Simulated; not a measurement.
## AsRu: computed property card

AsRu:
```cif
data_As4Ru4
_chemical_formula_sum 'As4 Ru4'
_space_group_name_H-M_alt 'P 1'
_space_group_IT_number 1
_cell_length_a 5.73137
_cell_length_b 3.34231
_cell_length_c 6.35608
_cell_angle_alpha 90.000
_cell_angle_beta 90.000
_cell_angle_gamma 90.000
loop_
_space_group_symop_operation_xyz
  'x, y, z'
loop_
_atom_site_label
_atom_site_type_symbol
_atom_site_fract_x
_atom_site_fract_y
_atom_site_fract_z
_atom_site_occupancy
As1 As 0.69633 0.25000 0.06959 1
As2 As 0.30367 0.75000 0.93041 1
As3 As 0.80367 0.75000 0.56959 1
As4 As 0.19633 0.25000 0.43041 1
Ru1 Ru 0.49557 0.25000 0.70448 1
Ru2 Ru 0.50443 0.75000 0.29552 1
Ru3 Ru 0.00443 0.75000 0.20448 1
Ru4 Ru 0.99557 0.25000 0.79552 1
```
The run is spin-polarised; directions of the spins, atom by atom: 0 0 0 0 ↓ ↓ ↓ ↓.

Space group Pnma (No. 62); conventional cell a = 5.731 Å, b = 3.342 Å, c = 6.356 Å, α = β = γ = 90.00°.

Method: r²SCAN in a plane-wave PAW code. The cell and atoms are relaxed at this level. Other levels are named where they apply.

Cell and energy:

```json
{
  "volume_per_atom": "15.22 Å³",
  "density": "9.60 g/cm³"
}
```

Electronic structure:

```json
{
  "electronic_character": "metallic (no gap)",
  "Density of states at the Fermi level": "0.32 states/eV per atom (mean over ±0.08 eV)"
}
```

Magnetism:

```json
{
  "magnetic_order": "ferromagnetic",
  "net_moment": "0.15 μB per atom"
}
```

Mechanics:

```json
{
  "Bulk modulus (Birch–Murnaghan fit)": "181 GPa",
  "Pressure derivative B′": "5.6"
}
```

Charges:

```json
{
 "bader_charges": "As -0.05, Ru +0.05 e"
}
```

The workflow started from a Materials Project entry (that database holds measured and hypothetical structures alike); the Crystallography Open Database copy checked does not list it. Its standing as an ambient phase is unchecked. The cell was relaxed with r²SCAN under the symmetry of its start; its stability against distortions is not shown here. Spin order of the final state: ferromagnetic, the only order run, not a proven ground state. The program gave a warning on the electronic state, which may not be the lowest. Point labels and valley counts follow the cell and symmetry of the run, lower than the named group. Scalar-relativistic: spin–orbit coupling is off unless named, which matters more the heavier the elements.

Potentials: the later of the program's two PAW sets.
